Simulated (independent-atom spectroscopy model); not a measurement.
## Simulated characterisation of CaH₆S₄O₁₆

Density 1.965 g/cm³ (from a DFT-relaxed cell); formula mass 430 g/mol; mass fractions Ca 9.3 %, H 1.4 %, S 29.8 %, O 59.5 %.

**Electron-excited X-ray lines.** Line intensities are computed for a thin foil, without absorption or detector efficiency. Only a fixed set of main lines is modelled (Kα, Kβ; from Sc Lℓ, Lη, Lα, Lβ1-4,6,15, Lγ1-3; from Gd Mα and Mβ, which are rough), and Siegbahn partners within 80 eV are merged at their weighted mean. Lines under 0.5 % are left out.

Conditions: 300 keV beam, spectrum up to 20 keV.

```csv
energy (keV),assignment,relative intensity
0.525,"O Kα1,2",100.0
2.307,"S Kα1,2",46.3
2.464,"S Kβ1,3",2.9
3.690,"Ca Kα1,2",12.7
4.013,"Ca Kβ1,3",1.6
```

**Electron mean free paths.** Computed with TPP-2M (inelastic) and free-atom Dirac partial waves (elastic, transport); the effective attenuation length for overlayers is L = λ(1 − 0.738 ω) with albedo ω = λ/(λ + λ_tr). The TPP-2M gap parameter is set to 0, which shortens the paths if the solid is an insulator. Both formulas are extrapolated above 2 keV.

TPP-2M valence count per formula unit: 128; free-electron plasmon energy 22.0 eV.

```csv
energy (eV),inelastic λ (nm),elastic (nm),transport (nm),albedo,attenuation length (nm)
500,1.52,1.35,6.99,0.179,1.32
1000,2.56,2.17,19.7,0.115,2.34
1200,2.95,2.48,26.2,0.101,2.73
1800,4.08,3.37,50.0,0.075,3.85
2000,4.44,3.66,59.2,0.070,4.21
2980,6.16,5.05,115,0.051,5.93
5000,9.49,7.81,276,0.033,9.26
10000,17.1,14.4,921,0.018,16.9
```

**Photoelectron survey.** Peak areas are calculated for a homogeneous solid (computed cross sections, dipole angular factors, TPP-2M paths, tabulated binding energies of the elements, no chemical shifts). The TPP-2M gap parameter is set to 0, which shortens the paths if the solid is an insulator. At this photon energy non-dipole terms are ignored and TPP-2M is extrapolated. Listed are full shells bound by more than 14 eV, with kinetic energy above 150 eV and area above 1 % of the strongest (a doublet is listed only if both partners pass the cuts on binding and kinetic energy, and then whole if its stronger partner passes 1 %); Auger lines and the 2s levels of N, O and F are left out, and shallow levels are bands in real solids.

Conditions: photon energy 5414.7 eV, 54.7° between source and analyser.

Peaks as binding energy (eV) (assignment, relative intensity): 162.5 (S 2p3/2, 2.3), 163.6 (S 2p1/2, 1.2), 230.9 (S 2s, 10.2), 346.2 (Ca 2p3/2, 2.0), 349.7 (Ca 2p1/2, 1.1), 438.4 (Ca 2s, 5.5), 532.0 (O 1s, 41.3), 2472.0 (S 1s, 100.0), 4038.5 (Ca 1s, 28.8).

**X-ray fluorescence.** Simulated primary fluorescence of a thick homogeneous sample (Sherman equation, xraylib cascade cross sections); no secondary enhancement or detector response. Only a fixed set of main lines is modelled (Kα, Kβ; from Sc Lℓ, Lη, Lα, Lβ1-4,6,15, Lγ1-3; from Gd Mα and Mβ, which are rough), and Siegbahn partners within 80 eV are merged at their weighted mean. Lines under 1 keV or 0.3 % are left out.

Conditions: 59.54 keV photons, incidence 45°, take-off 45° from the surface.

```csv
energy (keV),assignment,relative intensity,depth (μm)
2.307,"S Kα1,2",60.2,8.9
2.464,"S Kβ1,3",4.5,11
3.690,"Ca Kα1,2",100.0,11
4.013,"Ca Kβ1,3",15.8,14
```

The depth is the 1/e sampling depth of each line in this geometry.
